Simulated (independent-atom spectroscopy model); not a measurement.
# Electron backscattering and penetration of LaCuSeO

Material: LaCuSeO, density 6.788 g/cm³ (from a cell in the Crystallography Open Database). Monte Carlo simulation with 6000 electron tracks, free-atom Dirac elastic cross sections and the Joy-Luo stopping power; no straggling, secondaries or channelling.

Beam tilt 0° from the normal.

```
beam (keV)  backscatter coefficient  mean exit energy / beam energy  depth holding 99 % of tracks (nm)  median deposition depth (nm)  radius holding 90 % of exits (nm)
         3                     0.34                            0.71                                 75                            22                                 37
        30                     0.37                            0.72                               2700                           820                               1500
        50                     0.37                            0.72                               6300                          1900                               3400
```

Run: 3.3 s of CPU time on 1 thread of Intel(R) Xeon(R) Processor @ 2.60GHz (shared host), peak memory 0.87 GiB.
